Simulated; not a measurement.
Task: Each is relaxed and computed with r²SCAN in a plane-wave PAW code. Which is the only one with a gap?
A) VSi2, P6_422 (V on 3c, Si on 6i)
B) RbVF3, cubic perovskite
C) RbP2Ir2, I4/mmm (Rb on 2a, P on 4e, Ir on 4d)
D) ZrVSi, P4/nmm (V on 2a, Zr on 2c, Si on 2c)

Result: B, RbVF3, cubic perovskite. RbVF3: gap 2.77 eV (indirect); RbP2Ir2: metal; ZrVSi: metal; VSi2: metal. Spin orders computed, not proven ground states: RbVF3, cubic perovskite antiferromagnetic. Standing as an ambient phase not checked: RbVF3, cubic perovskite; RbP2Ir2, I4/mmm (Rb on 2a, P on 4e, Ir on 4d); ZrVSi, P4/nmm (V on 2a, Zr on 2c, Si on 2c); VSi2, P6_422 (V on 3c, Si on 6i). Began spin-polarised and lost the moments: ZrVSi, P4/nmm (V on 2a, Zr on 2c, Si on 2c); VSi2, P6_422 (V on 3c, Si on 6i). All cells were relaxed under the symmetry of their starts (and spin orders); stability against distortions was not tested throughout. Rows with no word on spin ran without spin polarisation. No Hubbard U is applied. Spin–orbit coupling is left out wherever it is not named.

Potentials: the later of the program's two PAW sets.
